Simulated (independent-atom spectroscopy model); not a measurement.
# Photoelectron survey of SbTePd

Material: SbTePd, density 8.462 g/cm³ (from a cell in the Crystallography Open Database). Peak areas are calculated for a homogeneous solid (computed cross sections, dipole angular factors, TPP-2M paths, tabulated binding energies of the elements, no chemical shifts). The TPP-2M gap parameter is set to 0, which shortens the paths if the solid is an insulator. Listed are full shells bound by more than 14 eV, with kinetic energy above 150 eV and area above 1 % of the strongest (a doublet is listed only if both partners pass the cuts on binding and kinetic energy, and then whole if its stronger partner passes 1 %); Auger lines and the 2s levels of N, O and F are left out, and shallow levels are bands in real solids.

Conditions: photon energy 1486.7 eV, 90° between source and analyser.

```
binding energy (eV)  assignment  relative intensity
               32.1    Sb 4d5/2                15.1
               33.3    Sb 4d3/2                10.5
               40.4    Te 4d5/2                17.3
               41.9    Te 4d3/2                12.1
               50.9    Pd 4p3/2                10.8
               55.7    Pd 4p1/2                 5.5
               87.1       Pd 4s                 5.4
               95.6       Sb 4p                24.4
              103.3       Te 4p                26.1
              153.2       Sb 4s                 7.3
              169.4       Te 4s                 7.7
              335.2    Pd 3d5/2                63.1
              340.5    Pd 3d3/2                43.6
              528.2    Sb 3d5/2                94.1
              532.3    Pd 3p3/2                48.8
              537.5    Sb 3d3/2                64.7
              559.9    Pd 3p1/2                23.8
              573.0    Te 3d5/2               100.0
              583.4    Te 3d3/2                68.6
              671.6       Pd 3s                17.4
              766.4    Sb 3p3/2                50.1
              812.7    Sb 3p1/2                23.1
              820.8    Te 3p3/2                49.3
              870.8    Te 3p1/2                22.3
              940.0       Sb 3s                15.5
             1006.0       Te 3s                14.7
```
